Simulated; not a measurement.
Bi:
```xyz
2
Lattice="2.2674 1.3091 4.1239 -2.2674 1.3091 4.1239 0.0000 -2.6182 4.1239" Properties=species:S:1:pos:R:3 pbc="T T T"
Bi     0.0000     0.0000     2.8658
Bi     0.0000     0.0000     9.5058
```

Relaxed with r²SCAN. Special points in fractions of this cell's reciprocal vectors: Γ (0.000, 0.000, 0.000); T (0.500, 0.500, 0.500); H2 (0.766, 0.234, 0.500); H0 (0.500, -0.234, 0.234); L (0.500, 0.000, 0.000); S0 (0.367, -0.367, 0.000); S2 (0.633, 0.000, 0.367); F (0.500, 0.000, 0.500).

### Question
List the band energies nearest the Fermi level at these points for r²SCAN with spin–orbit coupling in a plane-wave PAW code.

### Answer
In eV from the Fermi level; about four levels below and three above (degenerate sets whole), none deeper than 8.9 eV; points with the same levels are listed once.

```csv
k,below,above
Γ,-0.84 -0.84 -0.44 -0.44,0.93 0.93 3.24 3.24
T,-1.89 -1.89 -1.18 -1.18,0.07 0.07 0.62 0.62
H2,-4.05 -4.05 -0.79 -0.79,0.92 0.92 4.82 4.82
L,-2.10 -2.10 -0.11 -0.11,0.00 0.00 0.93 0.93
S0,-3.22 -3.22 -2.03 -2.03,2.15 2.15 3.64 3.64
F,-3.78 -3.78 -2.36 -2.36,2.43 2.43 4.22 4.22
```

Space group R-3m (A7 (α-As type)). The r²SCAN relaxation kept the symmetry of its start; of distortions, only those at the zone centre were tested. The Fermi level of a semimetal is unsure by some 0.05 eV on such meshes.

Potentials: the earlier of the program's two PAW sets. The files were generated under PBE; for other functionals the program regenerates the frozen cores, and for LDA and PBEsol the local potential too.
